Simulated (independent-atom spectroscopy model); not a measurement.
# Angle-resolved photoemission from 0.39 nm Ag on SiO₂

Model calculation of the angle-resolved photoelectron peak ratio of a uniform film on a substrate, with effective attenuation lengths from TPP-2M inelastic mean free paths (nominal band gaps) corrected for elastic scattering by the single-scattering albedo, Dirac-Hartree-Slater cross sections, magic-angle geometry in the dipole approximation. Angles are from the surface normal. Film Ag (10.17 g/cm³) on SiO₂ (2.2 g/cm³), photon energy 1486.7 eV, peaks Ag 3d5/2 (film) and O 1s (substrate).

Attenuation lengths: 1.27 nm for the film peak in the film, 1.11 nm for the substrate peak in the film and 2.59 nm in the substrate.

The ratio is R = R∞·[1 − exp(−d/(L_f cos θ))]/exp(−d/(L_s cos θ)), with L_f and L_s the first two lengths and R∞ = 2.273 the ratio of the bulk signals, which holds the third.

| emission angle (°) | film/substrate ratio |
| --- | --- |
| 0 | 0.853 |
| 10 | 0.869 |
| 20 | 0.920 |
| 30 | 1.02 |
| 40 | 1.19 |
| 45 | 1.31 |
| 50 | 1.49 |
| 55 | 1.74 |
